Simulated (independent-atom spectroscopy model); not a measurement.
Data sheet for KSrVO₄ from an independent-atom model

Density 3.547 g/cm³ (from a DFT-relaxed cell); formula mass 242 g/mol; mass fractions K 16.2 %, Sr 36.3 %, V 21.1 %, O 26.5 %.

**X-ray fluorescence.** Calculated with the Sherman equation for a thick sample under monochromatic light: primary fluorescence only, ideal detector. Only a fixed set of main lines is modelled (Kα, Kβ; from Sc Lℓ, Lη, Lα, Lβ1-4,6,15, Lγ1-3; from Gd Mα and Mβ, which are rough), and Siegbahn partners within 80 eV are merged at their weighted mean. Lines under 1 keV or 0.3 % are left out.

Conditions: 59.54 keV photons, incidence 90°, take-off 30° from the surface.

```csv
energy (keV),assignment,relative intensity,depth (μm)
4.950,"V Kα1,2",0.46,5.2
14.142,"Sr Kα1,2",100.0,57
15.832,"Sr Kβ1,3",21.4,77
16.085,Sr Kβ2,2.9,80
```

The depth is the 1/e sampling depth of each line in this geometry.

**Photon attenuation.** Calculated by the mixture rule from the Elam, Ravel and Sieber tables (narrow beam).

```tsv
hν (keV)	μ/ρ (cm²/g)	half-value layer (mm)	photo (%)	coherent (%)	incoherent (%)
3.11	659.9	0.00296	99.6	0.4	0.0
8.048	113.4	0.0172	98.7	1.2	0.1
15	20.47	0.0955	96.0	3.4	0.5
22.9	20.12	0.0971	97.4	2.0	0.6
28.9	10.68	0.183	96.1	2.6	1.2
50	2.405	0.813	89.4	4.9	5.7
80	0.7263	2.69	74.2	7.3	18.5
200	0.1559	12.5	22.4	6.3	71.3
356	0.1016	19.2	6.5	3.2	90.3
661.7	0.07358	26.6	1.8	1.3	96.9
```

**Photoelectron survey.** Simulated without chemical shifts from Dirac-Slater cross sections, dipole angular factors and TPP-2M paths; analyser transmission is flat. The TPP-2M gap parameter is set to 0, which shortens the paths if the solid is an insulator. Listed are full shells bound by more than 14 eV, with kinetic energy above 150 eV and area above 1 % of the strongest (a doublet is listed only if both partners pass the cuts on binding and kinetic energy, and then whole if its stronger partner passes 1 %); Auger lines and the 2s levels of N, O and F are left out, and shallow levels are bands in real solids.

Conditions: photon energy 1253.6 eV, 54.7° between source and analyser.

Peaks as binding energy (eV) (assignment, relative intensity): 18.3 (K 3p, 4.8), 20.1 (Sr 4p3/2, 5.9), 21.6 (Sr 4p1/2, 3.0), 34.8 (K 3s, 3.3), 37.2 (V 3p, 12.4), 38.9 (Sr 4s, 3.2), 66.3 (V 3s, 5.9), 134.2 (Sr 3d5/2, 38.2), 136.0 (Sr 3d3/2, 26.2), 270.0 (Sr 3p3/2, 42.4), 280.3 (Sr 3p1/2, 21.5), 294.6 (K 2p3/2, 29.0), 297.3 (K 2p1/2, 14.8), 358.7 (Sr 3s, 16.1), 378.6 (K 2s, 20.4), 512.1 (V 2p3/2, 55.3), 519.8 (V 2p1/2, 28.3), 532.0 (O 1s, 100.0), 626.7 (V 2s, 24.0).

**Core-loss edges.** Calculated core-loss signals from Born partial cross sections, each subshell integrated from its own tabulated edge; fine structure, white lines and giant resonances are missing. Listed are K, p, d and f edges from 35 to 3200 eV; where a pair is split by more than 0.35 of the window only the lower edge is given, and overlap of windows is ignored.

Conditions: 80 keV beam, collection semi-angle 50 mrad, window 50 eV.

```tsv
edge (eV)	assignment	relative intensity	cross section (b)
37	V M2,3	100.0	94700
134	Sr M4,5	46.9	44400
270	Sr M2,3	6.5	6160
295	K L2,3	26.6	25200
512	V L2,3	6.6	6290
532	O K	7.6	1800
1940	Sr L3	0.19	179
```
